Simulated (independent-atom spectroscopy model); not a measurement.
Simulated ion backscattering from a thin film (Rutherford cross sections with L'Ecuyer screening, mean atomic weights, no energy loss or resonances); ideal resolution, and atoms about as light as the ion give no peak. Conditions: 0.3 MeV ¹H ions, scattering angle 165°.

**Question.** Which composition gives this spectrum?

```
energy (keV)  relative intensity
       264.0                 4.5
       287.5               100.0
```

In this model the signal per atom, relative to the largest, is 0.136 for the peak at 264.0, 1.00 for the peak at 287.5.

A. NbP
B. Nb₃P
C. Nb₂P₅
D. Nb₇P₄

**Answer.** B. Assignments: 264.0 P, 287.5 Nb. Intensity over signal per atom gives P 4.5/0.136 ≈ 33, Nb 100.0/1.00 ≈ 100, in the ratio 1 : 3.
